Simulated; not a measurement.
Settings compared: EuGd

Run with:

```bash
dft run input.yaml --threads 1 --pin off --max-ram 2560MiB --backend cpu --events-out ev --progress --plain --runs-dir out
```

Input:

```yaml
crystal:
  lattice:
    - [0.0, 3.05848848, 3.05848848]
    - [3.05848848, 0.0, 3.05848848]
    - [3.05848848, 3.05848848, 0.0]
  atoms:
    - { symbol: Gd, position: [0.0, 0.0, 0.0], spin: 7.4 }
    - { symbol: Eu, position: [0.5, 0.5, 0.5], spin: 6.9 }
kpoints:
  mp_grid: { grid: [5, 5, 5], shift: [0, 0, 0] }
magnetization:
  spin_polarized: true
scf:
  occupations: { method: cold, width: 0.039 }
hamiltonian:
  pseudopotentials: { kind: paw }
  xc: pbe
basis:
  ecutwfc: 420
output:
  forces: true
  stress: true
  eigenvalues: true
relax:
  max_steps: 40
  cell: {}
```

Origin of the cell: a known structure type with other elements, at an estimated volume, so it need not be a known compound.

Output of this run (shortened):

```
Pseudopotentials: kind: paw
Pseudopotential: Gd, paw, valence charge 18, recommended cutoff 420 eV (normal), Gd.paw
Pseudopotential: Eu, paw, valence charge 17, recommended cutoff 420 eV (normal), Eu.paw
Functional definition: PBE
  exchange = pbe_x(kappa = kappa, mu = beta*pi^2/3)
  correlation = pbe_c(beta = beta)
Crystal: 2 atoms, lattice volume = 57.220 Å³
Basis set: ecut = 420 eV, 1139 PW (Γ), exchange–correlation on 60×60×60 points (8 copies of the dense FFT grid, shifted against one another)
Bands: 30, of which v1, the nominal top of the filled ones, is band 18 counted from 1 (17 counted from 0)
Symmetry: 48 space group operations
Space group: Fm-3m (ITA 225), of the structure as read, at distance tolerance 3.9e-5 Å
Magnetic group: BNS 225.116 (UNI 1618), of the structure as read, at distance tolerance 3.9e-5 Å
[… 7 lines left out …]
Starting moments: Σ|m| = 14.3 μB on 2 of 2 sites
Functional: x = pbe(κ = 0.804, μ = 0.219515), c = pbe(β = 0.066725)
SCF iter   1: F=—  HF=-18096.345549 eV  Δρ=3.15e-2  dr2=4.79e-1  dr2_m=2.85e-1  M=14.486 μB ∫|m|=14.486 μB
SCF iter   2: F=—  HF=-18096.631239 eV  Δρ=2.45e-2  dr2=2.63e-1  dr2_m=1.71e-1  M=14.555 μB ∫|m|=14.555 μB
SCF iter   3: F=—  HF=-18097.109219 eV  Δρ=1.35e-2  dr2=2.26e-1  dr2_m=3.23e-2  M=14.933 μB ∫|m|=14.940 μB  defer=8
SCF iter   4: F=—  HF=-18097.227669 eV  Δρ=4.18e-3  dr2=3.44e-2  dr2_m=2.76e-3  M=15.026 μB ∫|m|=15.040 μB  defer=10
SCF iter   5: F=—  HF=-18097.241480 eV  Δρ=1.71e-3  dr2=3.27e-3  dr2_m=5.31e-4  M=15.070 μB ∫|m|=15.084 μB  defer=9
[… 12 lines left out …]
SCF iter  18: F=—  HF=-18097.240403 eV  S|Δr|=    0.00e0  Δρ=2.29e-4  dr2=2.50e-5  dr2_m=7.81e-6  M=15.114 μB ∫|m|=15.129 μB  defer=10
SCF iter  19: F=—  HF=-18097.240403 eV  S|Δr|=    0.00e0  Δρ=5.74e-5  dr2=8.13e-7  dr2_m=1.11e-6  M=15.118 μB ∫|m|=15.132 μB  defer=10
SCF iter  20: F=—  HF=-18097.240407 eV  S|Δr|=    0.00e0  Δρ=1.68e-5  dr2=2.86e-8  dr2_m=1.35e-7  M=15.120 μB ∫|m|=15.135 μB
SCF iter  21: F=-18097.240407 eV  HF=-18097.240407 eV  S|Δr|=    0.00e0  Δρ=6.71e-6  dr2=2.05e-8  dr2_m=1.20e-8  M=15.121 μB ∫|m|=15.136 μB
SCF iter  22: F=-18097.240407 eV  HF=-18097.240407 eV  S|Δr|=    0.00e0  Δρ=3.66e-6  dr2=8.49e-9  dr2_m=1.70e-9  M=15.122 μB ∫|m|=15.136 μB
relax step   1: F+E_penalty+E_count = -18097.240407 eV  Δ(F+E_penalty+E_count) = +0.000e0 eV  max|allowed force component| = 0.0 eV/Å  Δτ_max = 0.0000 Å  P = +7.670 GPa  Ω = 57.220 Å³  (22 SC […]
relax step   2: F+E_penalty+E_count = -18097.497349 eV  Δ(F+E_penalty+E_count) = -2.569e-1 eV  max|allowed force component| = 0.0 eV/Å  Δτ_max = 0.0000 Å  P = +2.501 GPa  Ω = 66.003 Å³  energ […]
relax step   3: F+E_penalty+E_count = -18097.545054 eV  Δ(F+E_penalty+E_count) = -4.771e-2 eV  max|allowed force component| = 0.0 eV/Å  Δτ_max = 0.0000 Å  P = +0.631 GPa  Ω = 71.286 Å³  energ […]
relax step   4: F+E_penalty+E_count = -18097.548369 eV  Δ(F+E_penalty+E_count) = -3.314e-3 eV  max|allowed force component| = 0.0 eV/Å  Δτ_max = 0.0000 Å  P = -0.011 GPa  Ω = 73.265 Å³  energ […]
relax step   5: F+E_penalty+E_count = -18097.561690 eV  Δ(F+E_penalty+E_count) = -1.332e-2 eV  max|allowed force component| = 0.0 eV/Å  Δτ_max = 0.0000 Å  P = +0.322 GPa  Ω = 73.265 Å³  stress off target by 3.22e-1 GPa […]
relax step   6: F+E_penalty+E_count = -18097.562555 eV  Δ(F+E_penalty+E_count) = -8.642e-4 eV  max|allowed force component| = 0.0 eV/Å  Δτ_max = 0.0000 Å  P = +0.051 GPa  Ω = 74.288 Å³  energ […]
relax step   7: F+E_penalty+E_count = -18097.562524 eV  Δ(F+E_penalty+E_count) = +3.030e-5 eV  max|allowed force component| = 0.0 eV/Å  Δτ_max = 0.0000 Å  P = +0.002 GPa  Ω = 74.471 Å³  energ […]
relax step   8: F+E_penalty+E_count = -18097.562933 eV  Δ(F+E_penalty+E_count) = -4.089e-4 eV  max|allowed force component| = 0.0 eV/Å  Δτ_max = 0.0000 Å  P = -0.003 GPa  Ω = 74.471 Å³  stress off target by 2.59e-3 GPa […]
SCF 8 converged in 8 iterations: F = -18097.562933 eV  dr2 = 1.11e-11
basis re-selected at this cell: Δ(F+E_penalty+E_count) = -4.089e-4 eV, ΔP = -0.005 GPa vs the last step (what re-selecting the basis moved, of the pressure what is left beyond the Pulay corre […]
SCF converged after 8 iterations
Stability not checked: this state was not tested for a lower state beside it, because cold or Methfessel-Paxton smearing, or corrected tetrahedra, fill the levels in a way that the test cannot read (fill_not_monotonic; […]
Magnetization: 15.0155 μB (25.0078 up, 9.9922 down)
Absolute magnetization: 15.0317 μB (∫|ρ↑−ρ↓|, with the PAW one-centre terms)
Spin contamination: 0.0194 ħ² per cell (⟨S²⟩ above its minimum at these occupations)
Per-site moments (μB) at R_I (Å): [(7.405172, 1.377452), (6.991512, 1.377452)]
Free energy (F): -18097.562933 eV
Harris-Foulkes:  -18097.562933 eV  (|F-HF|=7.28e-12)
Internal energy: -18097.563194 eV  (E = F + TS)
E sigma→0 (E₀):  -18097.563020 eV
Entropy (-TS):   0.000261 eV (0.130 meV/atom)
Fermi energy:    10.361488 eV
--- Per-component energies (eV) ---
  E_band       = -93.592810
  E_kinetic    = 756.364761
  E_local      = -4405.959588  (includes V_loc(G=0)·N_el)
  E_nonlocal   = 758.378718
  E_hartree    = 1787.832564
  E_xc         = -410.666537
  E_vxc        = -456.052642  (∫ρ·V_xc dr)
  E_paw        = -12834.658284  (= ΣΔE_a)
  E_vpaw       = -321.988941  (= ΣTr[D̂ρ^β])
  E_aug_tail   = 0.000000  (compensation charges beyond the density's cutoff)
  E_ewald      = -3748.854829
  E_smearing   = 0.000261  (= −TS)
  Σ components = -18097.562933   (vs F -18097.562933, Δ=0.00e0)
--- Forces (eV/Å), atoms counted from 1 ---
  atom   1  Gd    -0.000000     0.000000     0.000000
  atom   2  Eu     0.000000    -0.000000     0.000000
  max |Σ_I F_I| component: 0.0 eV/Å
--- Stress (GPa, compression-positive) ---
       -0.002590       0.000000       0.000000
        0.000000      -0.002590       0.000000
       -0.000000       0.000000      -0.002590
  P = ⅓ Tr σ = -0.0026 GPa (-0.026 kbar)
--- Relaxed structure (6 steps of the walk, 6 accepted, 2 SCFs on fresh bases) ---
  F+E_penalty+E_count = -18097.562933 eV   max|allowed force component| = 0.0 eV/Å   (the final SCF, on the basis selected at the relaxed cell)
  cell:  # Å, volume = 74.4710 Å³
    - [0.0, 3.339277, 3.339277]
    - [3.339277, 0.0, 3.339277]
    - [3.339277, 3.339277, 0.0]
  atoms:
    - { symbol: Gd, position: [0.0, 0.0, 0.0] }
    - { symbol: Eu, position: [0.5, 0.5, 0.5] }
```

The same input was run again with these changes:

1. `scf.lower_state_search` default → "off"
2. `basis.ecutwfc` 420 → "600 eV"
3. `basis.ecutwfc` 420 → "700 eV"; `relax.f_tol` default → 0.02; `relax.max_displacement` default → 0.05
4. `kpoints.mp_grid.kspacing` default → 0.3; `scf.max_iter` default → 80

```tsv
run	end	SCF iterations	volume (Å³/atom)	max force component (eV/Å)	gap on mesh (eV)	moment (μB)	ΔE(σ→0) (meV/atom)
base	converged	94	37.24	0.000	none	15.02	0
1	converged	90	37.24	0.000	none	15.02	0.00
2	converged	83	37.25	0.000	none	15.02	-2.60
3	converged	78	37.23	0.000	none	15.02	-2.81
4	input refused	0	–	–	–	–	–
```

Energies are compared only where functional, datasets, charge and starting cell are the same.

Caveats of the base run: f shells without a U or exact exchange are poorly placed; no spin-orbit coupling, though heavy elements are present; one start, so the magnetic state may not be the lowest; the k mesh is coarse if the cell is a metal; the relaxation held the start's symmetry, so the end may be a saddle point.

The base run ran for 32 s of wall time on 1 CPU thread(s) of a shared host, from the program's own first density.
